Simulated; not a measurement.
## Two states of LaTiO₃

```
CELL_PARAMETERS angstrom
4.10681 0.00000 0.00000
0.00000 4.10681 0.00000
0.00000 0.00000 8.21362
ATOMIC_POSITIONS crystal
Ti 0.00000 0.00000 0.00000
Ti 0.00000 0.00000 0.50000
O 0.50000 0.00000 0.00000
O 0.50000 0.00000 0.50000
O 0.00000 0.50000 0.00000
O 0.00000 0.50000 0.50000
O 0.00000 0.00000 0.25000
O 0.00000 0.00000 0.75000
La 0.50000 0.50000 0.25000
La 0.50000 0.50000 0.75000
```

Method: r2SCAN; PAW, plane waves to 500 eV, 6×6×3 Γ-centred mesh, fermi-dirac occupations (width 0.0517 eV), atoms fixed.

State A: Ti1 up, Ti2 up (collinear spin). State B: Ti1 up, Ti2 down (collinear spin).

Task: Which state is lower, and how do they differ?

Result: They are level within 1 meV an atom.

```tsv
state	free energy (meV/atom)	largest moment in a small sphere (μB)	net moment (μB/cell)	gap on mesh (eV)	pressure (GPa)	largest force (eV/Å)
A	0.0	0.41	1.34	metal	-18.9	0.00
B	0.7	0.37	0.00	metal	-19.0	0.00
```

Origin: a known structure type with other elements, at an estimated volume, so it need not be a known compound. Caveats: atoms or cell far from equilibrium.

Cost: of two timed runs behind this (inputs of 10 atoms), the shorter took 91 s of wall time and the longer 2.1 min, on 2 threads of Arm Neoverse V1. Launch command: `dft run input.yaml --threads 2 --pin off --max-ram 5120MiB --backend cpu --events-out ev --progress --plain --runs-dir out`. The hosts were shared, and the program was a development build.
